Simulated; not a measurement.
With the unnamed program at the PBEsol level (PAW), ZrAl₃ in the Cu3Au type structure (Pm-3m) relaxes to a = 4.071 Å. Al has 12 nearest neighbours from 2.88 Å (cuboctahedral). Against the elements it lies at -0.47 eV/atom, with no fitted shifts.

Electronic character: metallic (no gap). Gap from PBEsol with spin–orbit coupling: none (metallic).

An equation-of-state fit gives a bulk modulus of 1090 kbar. The relaxed-ion elastic constants in GPa are C11 = 192, C12 = 67.9, C44 = 79.9. The elastic constants imply a Debye temperature near 530 K. The highest mode at Γ lies at 40.8 meV.

The first step of the workflow began from a Materials Project structure, measured or hypothetical; the Crystallography Open Database copy checked does not list it. COD files the formula under space group No. 139, so this cell is another polymorph or a model. With Zr and Al taken as one species the cell has the higher symmetry Fm-3m, so it may be an ordered model of a mixed-site phase. Its standing as an ambient phase is unchecked. Symmetry was held in the PBEsol relaxation; of distortions, only those at the zone centre were tested. No spin polarisation was allowed. As this level gives no gap, shear constants depend on the k-mesh and smearing (Fermi–Dirac, 0.1 eV here). The references are the lowest solids computed at this level, not always the standard phases. Spin–orbit coupling is left out wherever it is not named.

Potentials: the later of the program's two PAW sets.
